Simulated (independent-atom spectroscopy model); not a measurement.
Simulated ion backscattering from a thin film (Rutherford cross sections with L'Ecuyer screening, mean atomic weights, no energy loss or resonances); ideal resolution, and atoms about as light as the ion give no peak. Conditions: 3 MeV ⁷Li ions, scattering angle 165°.

Q: Which composition gives this spectrum?

| energy (keV) | relative intensity |
| --- | --- |
| 471 | 1.0 |
| 2517 | 100.0 |
| 2629 | 55.9 |

In this model the signal per atom, relative to the largest, is 0.00626 for the peak at 471, 0.597 for the peak at 2517, 1.00 for the peak at 2629.

A. Gd₂BiO₂
B. Gd₃BiO₃
C. GdBi₄O₈
D. Gd₃Bi₂O₈

A: B. Assignments: 471 O, 2517 Gd, 2629 Bi. Intensity over signal per atom gives O 1.0/0.00626 ≈ 170, Gd 100.0/0.597 ≈ 170, Bi 55.9/1.00 ≈ 56, in the ratio 3 : 3 : 1.
